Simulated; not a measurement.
A starting guess for CuI:

```yaml
crystal:
  lattice:
    - [0.00000, 3.11802, 3.11802]
    - [3.11802, 0.00000, 3.11802]
    - [3.11802, 3.11802, 0.00000]
  atoms:
    - { symbol: I, position: [0.75000, 0.75000, 0.75000] }
    - { symbol: Cu, position: [0.00000, 0.00000, 0.00000] }
```

Question: What pressure does DFT-r²SCAN with PAW potentials find here?

Answer: -3.5 GPa.

Question: Cell and atoms are relaxed under the start's symmetry. What changes?

Answer: The volume shrinks by 9.8 % and the energy changes by -36 meV/atom; space group F-43m. Structure at the end of this first relaxation, on a coarse k-mesh:
```yaml
crystal:
  lattice:
    - [0.00000, 3.01218, 3.01218]
    - [3.01218, 0.00000, 3.01218]
    - [3.01218, 3.01218, 0.00000]
  atoms:
    - { symbol: I, position: [0.75000, 0.75000, 0.75000] }
    - { symbol: Cu, position: [0.00000, 0.00000, 0.00000] }
```

The r²SCAN relaxation kept the symmetry of its start. The run is not spin-polarised. Spin–orbit coupling is left out wherever it is not named.

Potentials: the later of the program's two PAW sets.
